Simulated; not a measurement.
A starting guess for InSb:

```yaml
crystal:
  lattice:
    - [0.00000, 3.29281, 3.29281]
    - [3.29281, 0.00000, 3.29281]
    - [3.29281, 3.29281, 0.00000]
  atoms:
    - { symbol: Sb, position: [0.75000, 0.75000, 0.75000] }
    - { symbol: In, position: [0.00000, 0.00000, 0.00000] }
```

### Question
What pressure does PBEsol in a plane-wave PAW code find here?

### Answer
-1.2 GPa.

### Question
Cell and atoms are relaxed under the start's symmetry. What changes?

### Answer
The volume shrinks by 2.8 % and the energy changes by -4 meV/atom; space group F-43m. Structure at the end of this first relaxation, on a coarse k-mesh:
```yaml
crystal:
  lattice:
    - [0.00000, 3.26199, 3.26199]
    - [3.26199, 0.00000, 3.26199]
    - [3.26199, 3.26199, 0.00000]
  atoms:
    - { symbol: Sb, position: [0.75000, 0.75000, 0.75000] }
    - { symbol: In, position: [0.00000, 0.00000, 0.00000] }
```

The PBEsol relaxation kept the symmetry of its start. Spin–orbit coupling is left out wherever it is not named.

Potentials: the later of the program's two PAW sets.
